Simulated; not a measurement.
Relaxed-ion elastic tensor of Si in space group P6_3/mmc (No. 194; Si on 4f) in GPa (Voigt order), DFT-PBEsol with PAW potentials; density 2.33 g/cm³, 20.03 Å³ per atom.

```json
[
 {"": "1", "1": "186", "2": "54.2", "3": "38.9", "4": "0.0", "5": "0.0", "6": "0.0"},
 {"": "2", "1": "54.2", "2": "186", "3": "38.9", "4": "0.0", "5": "0.0", "6": "0.0"},
 {"": "3", "1": "38.9", "2": "38.9", "3": "211", "4": "0.0", "5": "0.0", "6": "0.0"},
 {"": "4", "1": "0.0", "2": "0.0", "3": "0.0", "4": "47.1", "5": "0.0", "6": "0.0"},
 {"": "5", "1": "0.0", "2": "0.0", "3": "0.0", "4": "0.0", "5": "47.1", "6": "0.0"},
 {"": "6", "1": "0.0", "2": "0.0", "3": "0.0", "4": "0.0", "5": "0.0", "6": "65.7"}
]
```

Is the crystal mechanically stable?

Yes: the smallest eigenvalue of C is 47.1 GPa.

Work out the Voigt, Reuss and Hill averages.

K_V = 94.0, K_R = 94.0, K_H = 94.0; G_V = 62.0, G_R = 59.0, G_H = 60.5 GPa.

Give Young's modulus, Poisson's ratio, Pugh's ratio and the universal anisotropy index.

E = 9KG/(3K + G) = 149 GPa; ν = 0.24; K/G = 1.55 (brittle by the Pugh limit of 1.75); A_U = 5G_V/G_R + K_V/K_R − 6 = 0.26.

Estimate the sound speeds and the Debye temperature.

v_l = √((K + 4G/3)/ρ) = 8660 m/s, v_t = √(G/ρ) = 5100 m/s, mean 5650 m/s; Θ = (h/k)(3n/4πV)^(1/3) v_m = 619 K.

How much does each axis shrink under pressure?

Linear compressibilities β_i = Σ_j S_ij (j = 1 to 3): x 3.6, y 3.6, z 3.4 per TPa.

The first step of the workflow began from a Materials Project structure, measured or hypothetical; the Crystallography Open Database copy checked does not list it. It is not the phase usual at ambient conditions (space group No. 227). Symmetry was held in the PBEsol relaxation; its stability against distortions is not shown here.

Potentials: the earlier of the program's two PAW sets. The files were generated under PBE; for other functionals the program regenerates the frozen cores, and for LDA and PBEsol the local potential too.
